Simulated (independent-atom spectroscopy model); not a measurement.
k-ratios are calculated against notional pure-element standards by Monte Carlo with 8000 tracks; absorption is included, secondary fluorescence is not, and H to Be give no line.

Q: At 25 keV and take-off angle 52.5° a compound of density 8.835 g/cm³ gives the k-ratios Nb Lα 0.528, Ga Kα 0.0907, Sn Lα 0.233. It holds only these elements. What is its simplest formula?

A: The composition follows by iterating the matrix correction: Nb₅GaSn₂, with mass fractions Nb 60.2 %, Ga 9.0 %, Sn 30.8 %. The matrix corrections, mass fraction over k-ratio, are Nb 1.14, Ga 1.00, Sn 1.32; the escaping fractions of the generated X-rays are Nb 0.62, Ga 0.96, Sn 0.65.

Run: 1.3 s of CPU time on 1 thread of Intel(R) Xeon(R) Processor @ 2.60GHz (shared host), peak memory 0.87 GiB. The time includes the standards where they had not yet been cached.
